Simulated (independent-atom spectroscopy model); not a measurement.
# Electron backscattering and penetration of Ti₂FeS₄

Material: Ti₂FeS₄, density 3.803 g/cm³ (from a cell in the Crystallography Open Database). Monte Carlo simulation with 6000 electron tracks, free-atom Dirac elastic cross sections and the Joy-Luo stopping power; no straggling, secondaries or channelling.

Input settings:

```yaml
task: "sem"
elements: ["Ti", "Fe", "S"]
counts: [2, 1, 4]
density: 3.803   # g/cm^3
beam_energy: [7, 10, 30]   # keV
tilt: 45   # deg
```

Beam tilt 45° from the normal.

```csv
beam (keV),backscatter coefficient,mean exit energy / beam energy,depth holding 99 % of tracks (nm),median deposition depth (nm),radius holding 90 % of exits (nm)
7,0.35,0.69,380,110,250
10,0.34,0.71,670,200,460
30,0.34,0.70,4400,1300,2900
```

Run: 1.7 s of CPU time on 1 thread of Intel(R) Xeon(R) Processor @ 2.60GHz (shared host), peak memory 0.87 GiB.
